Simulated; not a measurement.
Problem. Cs$_{2}$NaBiF$_{6}$ in space group Fm-3m (No. 225; Cs on 8c, Na on 4b, Bi on 4a, F on 24e) is relaxed with the unnamed program at the LDA level (PAW). What lattice parameters of the conventional cell result?

Solution. a = 8.928 Å.

Problem. Give the free coordinates with the occupied sites.

Solution. In one choice of origin and axes:

| atom | site | symmetry | x | y | z |
|---|---|---|---|---|---|
| Cs | 8c | -43m | 0.2500 | 0.2500 | 0.2500 |
| Na | 4b | m-3m | 0.5000 | 0.5000 | 0.5000 |
| Bi | 4a | m-3m | 0.0000 | 0.0000 | 0.0000 |
| F | 24e | 4m.m | 0.0000 | 0.0000 | 0.2505 |

Problem. Is it a metal or does it have a gap at this level?

Solution. A gap of 4.91 eV, indirect.

The first step of the workflow began from a Materials Project structure, measured or hypothetical; the Crystallography Open Database files this formula in space group No. 225, but the cells were not matched. Whether it is the stable phase at ambient conditions was not checked. Symmetry was held in the LDA relaxation; of distortions, only those at the zone centre were tested. Scalar-relativistic: spin–orbit coupling is off unless named, which matters more the heavier the elements.

Potentials: the later of the program's two PAW sets.
